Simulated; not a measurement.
Hg:
```
Hg
1.0
    1.77126     1.02264     2.19553
   -1.77126     1.02264     2.19553
    0.00000    -2.04527     2.19553
Hg
1
Direct
  0.00000   0.00000   0.00000
```

Relaxed with PBEsol. Special points in fractions of this cell's reciprocal vectors: Γ (0.000, 0.000, 0.000); T (0.500, 0.500, 0.500); H2 (0.689, 0.311, 0.500); H0 (0.500, -0.311, 0.311); L (0.500, 0.000, 0.000); S0 (0.406, -0.406, 0.000); S2 (0.594, 0.000, 0.406); F (0.500, 0.000, 0.500).

**Question.** List the band energies nearest the Fermi level at these points for DFT-PBEsol with PAW potentials.

**Answer.** In eV from the Fermi level; about four levels below and three above (degenerate sets whole), none deeper than 8.9 eV; … stands for higher levels left out; points with the same levels are listed once.

```csv
k,below,above
Γ,-7.72 -7.72 -6.24 -6.14 -6.14,11.46 …
T,-7.28 -7.28 -5.44 -5.44,0.18 1.73 …
H2,-7.40 -6.69 -6.62 -5.67,0.89 2.58 …
L,-6.26 -5.93 -2.26 -1.99,…
S0,-6.24 -6.04 -5.81 -0.32,0.92 …
F,-6.15 -5.99 -5.36 -0.06,0.76 …
```

Space group R-3m (simple rhombohedral). The cell was relaxed with PBEsol under the symmetry of its start. The substance is a gas or liquid at ambient conditions; this is its low-temperature solid. Spin–orbit coupling is left out wherever it is not named.

Potentials: the earlier of the program's two PAW sets. The files were generated under PBE; for other functionals the program regenerates the frozen cores, and for LDA and PBEsol the local potential too.
